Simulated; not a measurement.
# An elastic constant from a strain scan in AlInSb₂

Theory: DFT r2SCAN, scalar-relativistic, plane waves, PAW. Cutoff 500 eV, Γ-centred 6×6×4 k-points, Gaussian smearing of 0.05 eV. No spin polarisation. Energies are free energies at this smearing, counted from the undisturbed cell; pressure is positive in compression.

Zero of the scan (as given, not relaxed at this level; it stands at -0.1 GPa, and it needn't be the usual structure):

```
Al In Sb
1.0
     4.50617    0.00000    0.00000
     0.00000    4.50617    0.00000
     0.00000    0.00000    6.34882
Al In Sb
1 1 2
Direct
  0.00000 0.00000 0.00000
  0.50000 0.50000 0.50000
  0.00000 0.50000 0.23337
  0.50000 0.00000 0.76663
```

The cell is strained by ε times the Voigt pattern (0, 0, 0, 0, 1, 0) (xx, yy, zz, yz, xz, xy; engineering shear) with fractional coordinates fixed. The cell holds 4 atoms in V0 = 128.92 Å³. The stress column is τ = (1/V0) dE/dε, got from the stress tensor σ (compression positive) at each point as −det(1 + εP) σ : P(1 + εP)⁻¹, with P the pattern as a tensor.

```
      ε  ΔE (meV/atom)  τ (GPa)
-0.0175          1.597   -0.908
-0.0150          1.174   -0.778
-0.0125          0.815   -0.648
-0.0100          0.522   -0.518
-0.0075          0.293   -0.389
-0.0050          0.130   -0.259
-0.0025          0.032   -0.130
 0.0000          0.000    0.000
 0.0025          0.032    0.130
 0.0050          0.130    0.259
 0.0075          0.293    0.389
 0.0100          0.522    0.518
 0.0125          0.815    0.648
 0.0150          1.174    0.778
 0.0175          1.597    0.908
 0.0200              ?        ?
```

Problem. Which combination of elastic constants does this scan measure, and how large is it?

Solution. For small ε, τ = τ0 + Kε with K = pᵀCp, which for this pattern is C55 in the Cartesian frame shown. The parabola through τ at ε = -0.0025, 0 and 0.0025 has slope K = 52 GPa at zero. The energies per cell, E = NΔE, of the wider pair ε = ±0.0175 give K = 2[E(ε₊)/ε₊ − E(ε₋)/ε₋]/[(ε₊ − ε₋)V0] = 52 GPa, in agreement. These are clamped-ion values.

Problem. Predict the withheld row at ε = 0.0200 from the harmonic law, and compare.

Solution. ΔE = V0(τ0 ε + Kε²/2)/N = 2.085 meV/atom and τ = 1.04 GPa. The calculation gives 2.087 meV/atom and 1.04 GPa, a miss of 0.01 meV/atom at most, so the harmonic law still holds here.

Forces appear on the atoms along this scan, and letting them relax would lower the energy and soften the response.

Timing: 9 of the runs behind this (r2SCAN single point; inputs of 4 atoms) took 35 to 51 s of wall time each (median 45 s), on one thread of AMD EPYC (Zen 3) or Intel Xeon Platinum 8259CL (Skylake/Cascade Lake). Launch command: `dft run input.yaml --threads 1 --pin off --max-ram 2560MiB --backend cpu --events-out ev --progress --plain --runs-dir out`. The hosts were shared, so the times are rough. The program was a development build.
